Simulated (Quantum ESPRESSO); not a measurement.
Li₃P (changed cell): field gradients at the nuclei

```xyz
8
Lattice="4.2615 0.0000 0.0000 -2.1307 3.6905 0.0000 0.0000 0.0000 7.3961" Properties=species:S:1:pos:R:3 pbc="T T T"
Li     0.0000     0.0000     1.8490
Li     0.0000     0.0000     5.5471
Li     0.0000     2.4604     4.3154
Li     2.1307     1.2302     3.0808
Li     2.1307     1.2302     0.6173
Li     0.0000     2.4604     6.7788
P      0.0000     2.4604     1.8490
P      2.1307     1.2302     5.5471
```
The cell was made here from a computed Materials Project entry: strained by -2 % along the unique axis and by +1 % across it, atoms relaxed (PBE without dispersion, pw.x of a modified build of Quantum ESPRESSO, symmetry kept). The parent is Li3P in P6₃/mmc; whether this form has been observed was not checked. Stability against distortions was not tested.

Computed: field gradients by PBE PAW (JTH datasets; density from pw.x of Quantum ESPRESSO, gradients reconstructed from it by a script), 20 Ha, k-mesh 6×6×3 through Γ.

```tsv
site	site symmetry	Vzz (a.u.)	η_Q	∣C_Q∣ (MHz)
Li1 (atoms 1, 2)	-6m2	0.032	0.00	0.30 (⁷Li)
Li2 (atoms 3, 4, 5, 6)	3m	under 0.02	–	under 0.19 (⁷Li)
P (atoms 7, 8)	-6m2	0.023	0.00	–
```

Quadrupole moments taken as inputs (sizes, barn, from the tables of PySCF and pymatgen): ⁷Li 0.0401.

Convention: |Vzz| is the largest principal value, η_Q = (Vxx − Vyy)/Vzz, |C_Q| = |eQVzz/h|. Cores are frozen. Against all-electron runs on small test molecules, this scheme's |Vzz| missed by +6 % on Li. P had no test against all-electron runs. Static lattice: thermal averaging is not included.
